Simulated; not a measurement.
TiPbO₃:
```
CELL_PARAMETERS angstrom
      3.85877     0.00000     0.00000
      0.00000     3.85877     0.00000
      0.00000     0.00000     4.26962
ATOMIC_POSITIONS crystal
  Ti 0.50000 0.50000 0.58316
  Pb 0.00000 0.00000 0.12350
  O  0.00000 0.50000 0.49396
  O  0.50000 0.00000 0.49396
  O  0.50000 0.50000 0.99563
```

Cartesian axes are those of the cell as given.

Problem. Give the proper piezoelectric stress tensor with relaxed ions from the unnamed program at the PBEsol level (PAW).

Solution. In C/m², rows x, y, z, Voigt columns; mesh uncertainty up to 0.02.
```
0.00  0.00  0.00  0.00  3.97  0.00
0.00  0.00  0.00  3.97  0.00  0.00
1.69  1.69  3.67  0.00  0.00  0.00
```

The elastic tensor of the same run (GPa):

```
 239   103  71.9   0.0   0.0   0.0
 103   239  71.9   0.0   0.0   0.0
71.9  71.9  42.3   0.0   0.0   0.0
 0.0   0.0   0.0  54.6   0.0   0.0
 0.0   0.0   0.0   0.0  54.6   0.0
 0.0   0.0   0.0   0.0   0.0  99.4
```

Problem. Convert to strain constants d = e·S.

Solution. In pC/N:
```
  0.0    0.0    0.0    0.0   72.7    0.0
  0.0    0.0    0.0   72.7    0.0    0.0
-46.5  -46.5  245.1    0.0    0.0    0.0
```

Space group P4mm. The cell was relaxed with PBEsol under the symmetry of its start. No spin polarisation was allowed. Signs of piezoelectric constants follow the polarity of the cell as given. Spin–orbit coupling is left out wherever it is not named.

Potentials: the earlier of the program's two PAW sets. The files were generated under PBE; for other functionals the program regenerates the frozen cores, and for LDA and PBEsol the local potential too.
